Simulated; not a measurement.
## Nuclear-site quantities of Ba2PCl as the cell is scaled

```
Ba P Cl
1.0
     2.31550    1.33685    7.57000
    -2.31550    1.33685    7.57000
     0.00000   -2.67371    7.57000
Ba P Cl
2 1 1
Direct
  0.24500 0.24500 0.24500
  0.75500 0.75500 0.75500
  0.50000 0.50000 0.50000
  0.00000 0.00000 0.00000
```

Atoms are numbered in the order listed.

The cell is COD entry 1541841, as deposited and not checked against the literature; nothing was relaxed.

Spin–orbit coupling is left out, though it moves levels of the heavy atoms by tenths of an eV or more.

The calculation used DFT, PBEsol, all-electron PAW with datasets made for the crystal, scalar-relativistic.

Settings: a Γ-centred 6×6×6 k mesh, Fermi–Dirac smearing of 0.03 eV, cutoff 220 eV (chosen by the program for this cell), no spin polarisation.

The contact density is the mean electron density over the nuclear volume; its changes follow the s electrons' response to bonding and compression. Changes below are taken from the unscaled cell, where it is 2.06226e+06 e/Å³ at Ba1, 15976 e/Å³ at P3, 24041.8 e/Å³ at Cl4.

The datasets are made afresh for each cell, so very small changes are uncertain. Scalar relativity leaves out the p1/2 density at heavy nuclei.

(1) Tabulate the changes with volume.

Answers

(1) 
| V/V(cell) | P (GPa) | Δρ(0) Ba1 (e/Å³) | Δρ(0) P3 (e/Å³) | Δρ(0) Cl4 (e/Å³) |
| --- | --- | --- | --- | --- |
| 0.9400 | 0.4 | 1.19 | -0.25 | -0.06 |
| 0.9800 | -1.2 | 0.37 | -0.09 | -0.02 |
| 1.0000 | -1.8 | 0.00 | 0.00 | 0.00 |
| 1.0100 | -2.1 | -0.19 | 0.05 | 0.01 |
| 1.0400 | -2.9 | -0.69 | 0.20 | 0.05 |

Time and hardware: 5 timed runs behind this (inputs of 4 atoms) needed 7.1 to 16 s of wall time each (median 7.7 s), on one thread of Intel Xeon 6975P-C (Granite Rapids). Launch command: `dft run input.yaml --threads 1 --pin off --max-ram 4096MiB --backend cpu --events-out ev --progress --plain --runs-dir out`. The hosts were shared with other jobs. The program was a development build.
